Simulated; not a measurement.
## Does relaxation matter for the field gradients of SnO?

Start: a Materials Project structure (computed, not necessarily an observed phase), taken as it stands.

```
CELL_PARAMETERS angstrom
3.81370 0.00000 0.00000
0.00000 3.81370 0.00000
0.00000 0.00000 4.88691
ATOMIC_POSITIONS crystal
Sn 0.00000 0.50000 0.23537
Sn 0.50000 0.00000 0.76463
O 0.50000 0.50000 0.00000
O 0.00000 0.00000 0.00000
```

Atom numbers follow the list; atoms alike are taken as one site, whose name carries the number of the first.

Method: Kohn–Sham DFT, PBE, plane waves and PAW, scalar-relativistic, 420 eV cutoff, Γ-centred 9×9×7 k-points, Fermi–Dirac smearing 0.01 eV.

The largest force at the start is 0.37 eV/Å. Relaxing the ions at fixed cell moves them by 0.019 Å at most (atom 2, Sn) and 0.014 Å rms. End positions:

```
CELL_PARAMETERS angstrom
3.81370 0.00000 0.00000
0.00000 3.81370 0.00000
0.00000 0.00000 4.88691
ATOMIC_POSITIONS crystal
Sn 0.00000 0.50000 0.23930
Sn 0.50000 0.00000 0.76070
O 0.50000 0.50000 0.00000
O 0.00000 0.00000 0.00000
```

| site | atom | moved (Å) | first shell before | first shell after | V_zz before (10²¹ V/m²) | η before |
| --- | --- | --- | --- | --- | --- | --- |
| Sn | 1 | 0.019 | 4 O at 2.23 Å | 4 O at 2.24 Å | -17.46 | 0.00 |
| O | 3 | 0.000 | 4 Sn at 2.23 Å | 4 Sn at 2.24 Å | 0.074 | 0.00 |

(1) How do the gradients change?

Results:

(1) 

```tsv
site	atom	V_zz after	η after	change of V_zz
Sn	1	-17.60	0.00	-0.14
O	3	0.48	0.00	+0.40
```

The largest change of V_zz is on O, from 0.074 to 0.48. In per cent, |V_zz| changes by +1 on Sn (all sites that start above 0.5).

Without spin–orbit coupling (the program notes it for Sn) the gradients can shift by some per cent, and by up to a factor of two, as the program warns.
Before: With a gap of 0.3 eV on this mesh, small gradients can still move by 0.1 × 10²¹ V/m² or more as the k-mesh gets denser.
After: With a gap of 0.2 eV on this mesh, small gradients can still move by 0.1 × 10²¹ V/m² or more as the k-mesh gets denser.

Timing: of two timed runs behind this (inputs of 4 atoms), the shorter needed 16 s of wall time and the longer 38 s, on one thread of Arm Neoverse N1. Launch command: `dft run input.yaml --threads 1 --pin off --max-ram 3072MiB --backend cpu --events-out ev --progress --plain --runs-dir out`. The hosts were shared, and the program was a development build.
